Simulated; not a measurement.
Bi2Se5 and its competing phases

Method: DFT PBE, scalar-relativistic, plane waves, PAW. All cells share a 420 eV cutoff and Γ-centred k meshes spaced about 0.3 Å⁻¹ or finer (0.25 for metals, 2π included). No spin polarisation.

Energies over the elements count from the elements' standard structures at the same level, with no fitted energy shifts.

Temperature and zero-point effects are left out. Weakly bound directions are ill-defined at this level, which has no dispersion term (Bi2Se5 P-3m1, Bi2Se3 R-3m). Spin–orbit coupling, which can matter for Bi, is left out. The reference form of Se is held partly by dispersion forces, which this level lacks.

The competitors are the elements and 7 reference phases of this chemical system (from databases or known types: Bi2Se, Bi2Se3, Bi3Se4, Bi4Se3, Bi8Se9, BiSe, BiSe2), relaxed at the same level; other known phases may be missing.

The candidate was reached from: a cell proposed by chemical analogy.

```yaml
crystal:
  lattice:
    - [4.08989, 0.00000, 0.00000]
    - [-2.04494, 3.54195, 0.00000]
    - [0.00000, 0.00000, 15.96771]
  atoms:
    - { symbol: Bi, position: [0.66667, 0.33333, 0.87522] }
    - { symbol: Bi, position: [0.33333, 0.66667, 0.12478] }
    - { symbol: Se, position: [0.33333, 0.66667, 0.77393] }
    - { symbol: Se, position: [0.00000, 0.00000, 0.43147] }
    - { symbol: Se, position: [0.00000, 0.00000, 0.56853] }
    - { symbol: Se, position: [0.66667, 0.33333, 0.22607] }
    - { symbol: Se, position: [0.00000, 0.00000, 0.00000] }
```

Question: Into what would it decompose?

Answer: Its formation energy is -0.161 eV/atom. The lowest competing mixture at this composition is this:

```csv
phase,space group,source,share of atoms,ΔE_f (eV/atom)
Se,-,element,0.2857,0.000
Bi2Se3,R-3m (No. 166),Materials Project,0.7143,-0.392
```

The mixture lies at -0.280 eV/atom, and the candidate lies 119 meV/atom above it. The candidate matches no cell in the subsets of the Crystallography Open Database and the Materials Project at hand. It is metastable at best. Phonons aren't part of this comparison. It holds Se–Se pairs (shortest 2.19 Å).
